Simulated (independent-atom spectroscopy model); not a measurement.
Model calculation of the specular X-ray reflectivity by Parratt recursion with Névot-Croce roughness and Henke factors; no beam divergence or background; θ is the grazing angle of incidence, not 2θ. Photon energy 17479.3 eV (λ = 0.7093 Å).

Question: A film of MoSe₂ lies on SrTiO₃ (density 5.12 g/cm³, roughness 0.88 nm). What thickness, density and surface roughness give this curve?

```
θ (°)  log₁₀ R
 0.07    -0.02
 0.09    -0.03
 0.11    -0.04
 0.13    -0.06
 0.15    -0.13
 0.17    -0.57
 0.19    -1.19
 0.21    -1.26
 0.23    -1.74
 0.25    -1.97
 0.27    -1.94
 0.29    -2.19
 0.31    -2.58
 0.33    -2.58
 0.35    -2.58
 0.37    -2.82
 0.39    -3.14
 0.41    -3.14
 0.43    -3.13
 0.45    -3.32
 0.47    -3.63
 0.49    -3.67
 0.51    -3.64
 0.53    -3.78
 0.55    -4.06
 0.57    -4.18
 0.59    -4.14
 0.61    -4.22
 0.63    -4.46
 0.65    -4.66
 0.67    -4.64
 0.69    -4.68
 0.71    -4.87
 0.73    -5.10
 0.75    -5.15
 0.77    -5.16
 0.79    -5.30
 0.81    -5.52
 0.83    -5.65
 0.85    -5.67
 0.87    -5.76
 0.89    -5.95
 0.91    -6.14
 0.93    -6.19
 0.95    -6.25
 0.97    -6.41
 0.99    -6.61
 1.01    -6.72
 1.03    -6.78
 1.05    -6.90
```

Answer: The curve was made with thickness 22.7 nm, density 6.71 g/cm³ and roughness 0.74 nm. In a fit the fringe spacing fixes the thickness, the fringe contrast, and the critical angle where the film's is the higher one, the density, and the decay at high angle the roughness.
